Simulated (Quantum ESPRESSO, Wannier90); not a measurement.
Wannierisation of WS2 (R3m)

Cell from Materials Project (mp-9813), symmetrised, no further relaxation. COD (Crystallography Open Database) has the formula in 2 space groups, this one among them (matched by group alone). Level: PBE, no spin polarisation, no spin-orbit coupling; pw.x of Quantum ESPRESSO at 60 Ry with PseudoDojo potentials, 12×12×12 k-points, Wannier90. Density: 12×12×12 mesh, cold smearing 0.01 Ry. The cell is built of weakly bound layers, chains or molecules, whose nearest atoms lie 3.84 Å apart. Database cells relaxed without dispersion often hold them too far apart, which can enlarge gaps and weakens couplings between them; spacing and stacking were not compared with the measured crystal. Spin-orbit coupling is left out although heavy elements are present.

Input w.win:

```
num_bands = 21
num_wann = 11
exclude_bands = 1-6
num_iter = 0
conv_tol = 1.0e-6
conv_window = 4
dis_num_iter = 1000
dis_conv_tol = 1.0e-6
dis_froz_max = 13.26
write_hr = true
write_u_matrices = true
begin projections
W: d
S: p
end projections
begin unit_cell_cart
ang
   -1.5924351455    2.7581785798    0.0000000000
   -3.1848702911    0.0000000000    0.0000000000
   -1.5924351455    0.9193928599    6.4898000000
end unit_cell_cart
begin atoms_frac
W    0.0006700000  0.0006700000 -0.0020100000
S    0.4141130000  0.4141130000 -0.2423390000
S    0.2539200000  0.2539200000  0.2382400000
end atoms_frac
mp_grid = 12 12 12
begin kpoints
0.0000000000 0.0000000000 0.0000000000
0.0000000000 0.0000000000 0.0833333333
0.0000000000 0.0000000000 0.1666666667
... (1725 more lines: the 12x12x12 mesh through Gamma)
end kpoints
```

On the energy scale of pw.x, whose zero is arbitrary, the valence-band maximum lies at 10.51 eV. Lines of w_hr.dat (R1 R2 R3 m n Re Im, eV) for R = 0 and one of the shortest lattice vectors, rounded to 0.01 eV, lines under 0.02 eV left out; orbitals in order: W1 dz2, W1 dxz, W1 dyz, W1 dx2-y2, W1 dxy, S2 pz, S2 px, S2 py, S3 pz, S3 px, S3 py.

```
    0    0    0    1    1     9.87     0.00
    0    0    0    6    1     0.72     0.00
    0    0    0    7    1    -0.63     0.00
    0    0    0    8    1     0.36     0.00
    0    0    0    9    1    -0.72     0.00
    0    0    0   10    1    -0.63     0.00
    0    0    0   11    1     0.36     0.00
    0    0    0    2    2    11.16     0.00
    0    0    0    6    2    -0.96     0.00
    0    0    0    7    2    -1.14     0.00
    0    0    0    8    2     1.03     0.00
    0    0    0    9    2    -0.96     0.00
    0    0    0   10    2     1.14     0.00
    0    0    0   11    2    -1.03     0.00
    0    0    0    3    3    11.16     0.00
    0    0    0    6    3     0.55     0.00
    0    0    0    7    3     1.03     0.00
    0    0    0    8    3     0.05     0.00
    0    0    0    9    3     0.55     0.00
    0    0    0   10    3    -1.03     0.00
    0    0    0   11    3    -0.06     0.00
    0    0    0    4    4    10.01     0.00
    0    0    0    6    4    -0.37     0.00
    0    0    0    7    4     0.23     0.00
    0    0    0    8    4     0.96     0.00
    0    0    0    9    4     0.37     0.00
    0    0    0   10    4     0.23     0.00
    0    0    0   11    4     0.97     0.00
    0    0    0    5    5    10.01     0.00
    0    0    0    6    5     0.64     0.00
    0    0    0    7    5     0.70     0.00
    0    0    0    8    5     0.23     0.00
    0    0    0    9    5    -0.64     0.00
    0    0    0   10    5     0.70     0.00
    0    0    0   11    5     0.23     0.00
    0    0    0    1    6     0.72     0.00
    0    0    0    2    6    -0.96     0.00
    0    0    0    3    6     0.55     0.00
    0    0    0    4    6    -0.37     0.00
    0    0    0    5    6     0.64     0.00
    0    0    0    6    6     7.96     0.00
    0    0    0    9    6     1.15     0.00
    0    0    0    1    7    -0.63     0.00
    0    0    0    2    7    -1.14     0.00
    0    0    0    3    7     1.03     0.00
    0    0    0    4    7     0.23     0.00
    0    0    0    5    7     0.70     0.00
    0    0    0    7    7     8.19     0.00
    0    0    0   10    7    -0.48     0.00
    0    0    0    1    8     0.36     0.00
    0    0    0    2    8     1.03     0.00
    0    0    0    3    8     0.05     0.00
    0    0    0    4    8     0.96     0.00
    0    0    0    5    8     0.23     0.00
    0    0    0    8    8     8.19     0.00
    0    0    0   11    8    -0.48     0.00
    0    0    0    1    9    -0.72     0.00
    0    0    0    2    9    -0.96     0.00
    0    0    0    3    9     0.55     0.00
    0    0    0    4    9     0.37     0.00
    0    0    0    5    9    -0.64     0.00
    0    0    0    6    9     1.15     0.00
    0    0    0    9    9     7.96     0.00
    0    0    0    1   10    -0.63     0.00
    0    0    0    2   10     1.14     0.00
    0    0    0    3   10    -1.03     0.00
    0    0    0    4   10     0.23     0.00
    0    0    0    5   10     0.70     0.00
    0    0    0    7   10    -0.48     0.00
    0    0    0   10   10     8.20     0.00
    0    0    0    1   11     0.36     0.00
    0    0    0    2   11    -1.03     0.00
    0    0    0    3   11    -0.06     0.00
    0    0    0    4   11     0.97     0.00
    0    0    0    5   11     0.23     0.00
    0    0    0    8   11    -0.48     0.00
    0    0    0   11   11     8.20     0.00
   -1    0    0    1    1    -0.36     0.00
   -1    0    0    4    1    -0.15     0.00
   -1    0    0    5    1    -0.48     0.00
   -1    0    0    6    1    -0.05     0.00
   -1    0    0    7    1    -0.03     0.00
   -1    0    0    9    1     0.05     0.00
   -1    0    0   10    1    -0.03     0.00
   -1    0    0    2    2    -0.04     0.00
   -1    0    0    3    2     0.45     0.00
   -1    0    0    6    2     0.06     0.00
   -1    0    0    8    2     0.03     0.00
   -1    0    0    9    2     0.06     0.00
   -1    0    0   11    2    -0.03     0.00
   -1    0    0    2    3    -0.19     0.00
   -1    0    0    3    3    -0.19     0.00
   -1    0    0    7    3    -0.03     0.00
   -1    0    0   10    3     0.03     0.00
   -1    0    0    1    4    -0.34     0.00
   -1    0    0    4    4     0.10     0.00
   -1    0    0    5    4    -0.71     0.00
   -1    0    0    6    4    -0.06     0.00
   -1    0    0    8    4    -0.02     0.00
   -1    0    0    9    4     0.06     0.00
   -1    0    0   11    4    -0.02     0.00
   -1    0    0    1    5    -0.37     0.00
   -1    0    0    4    5    -0.24     0.00
   -1    0    0    5    5    -0.46     0.00
   -1    0    0    6    5    -0.07     0.00
   -1    0    0    7    5    -0.05     0.00
   -1    0    0    8    5     0.02     0.00
   -1    0    0    9    5     0.07     0.00
   -1    0    0   10    5    -0.05     0.00
   -1    0    0   11    5     0.02     0.00
   -1    0    0    1    6     0.72     0.00
   -1    0    0    3    6    -1.11     0.00
   -1    0    0    4    6     0.74     0.00
   -1    0    0    6    6    -0.23     0.00
   -1    0    0    7    6    -0.11     0.00
   -1    0    0    8    6     0.04     0.00
   -1    0    0   10    6    -0.02     0.00
   -1    0    0   11    6     0.16     0.00
   -1    0    0    2    7     0.65     0.00
   -1    0    0    5    7     1.10     0.00
   -1    0    0    6    7    -0.02     0.00
   -1    0    0    7    7     0.16     0.00
   -1    0    0    8    7    -0.33     0.00
   -1    0    0    9    7    -0.13     0.00
   -1    0    0   10    7     0.13     0.00
   -1    0    0    1    8    -0.72     0.00
   -1    0    0    3    8    -1.73     0.00
   -1    0    0    4    8     0.57     0.00
   -1    0    0    6    8    -0.12     0.00
   -1    0    0    7    8    -0.57     0.00
   -1    0    0    8    8     0.68     0.00
   -1    0    0    9    8     0.10     0.00
   -1    0    0   10    8     0.09     0.00
   -1    0    0   11    8     0.08     0.00
   -1    0    0    1    9    -0.72     0.00
   -1    0    0    3    9    -1.10     0.00
   -1    0    0    4    9    -0.74     0.00
   -1    0    0    7    9     0.02     0.00
   -1    0    0    8    9    -0.16     0.00
   -1    0    0    9    9    -0.23     0.00
   -1    0    0   10    9     0.11     0.00
   -1    0    0   11    9    -0.04     0.00
   -1    0    0    2   10    -0.65     0.00
   -1    0    0    5   10     1.10     0.00
   -1    0    0    6   10     0.13     0.00
   -1    0    0    7   10     0.13     0.00
   -1    0    0   10   10     0.16     0.00
   -1    0    0   11   10    -0.33     0.00
   -1    0    0    1   11    -0.72     0.00
   -1    0    0    3   11     1.73     0.00
   -1    0    0    4   11     0.57     0.00
   -1    0    0    6   11    -0.10     0.00
   -1    0    0    7   11     0.09     0.00
   -1    0    0    8   11     0.07     0.00
   -1    0    0    9   11     0.11     0.00
   -1    0    0   10   11    -0.57     0.00
   -1    0    0   11   11     0.68     0.00
```
